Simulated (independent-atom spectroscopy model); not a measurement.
k-ratios are calculated against notional pure-element standards by Monte Carlo with 8000 tracks; absorption is included, secondary fluorescence is not, and H to Be give no line.

**Question.** At 15 keV and take-off angle 52.5° a compound of density 11.103 g/cm³ gives the k-ratios Ce Lα 0.234, Si Kα 0.0970, Os Mα 0.553. It holds only these elements. What is its simplest formula?

**Answer.** The composition follows by iterating the matrix correction: CeSi₂Os₂, with mass fractions Ce 24.3 %, Si 9.7 %, Os 66.0 %. The matrix corrections, mass fraction over k-ratio, are Ce 1.04, Si 1.00, Os 1.19; the escaping fractions of the generated X-rays are Ce 0.91, Si 0.69, Os 0.70.

Run: 0.65 s of CPU time on 1 thread of Intel(R) Xeon(R) Processor @ 2.60GHz (shared host), peak memory 0.87 GiB. The time includes the standards where they had not yet been cached.
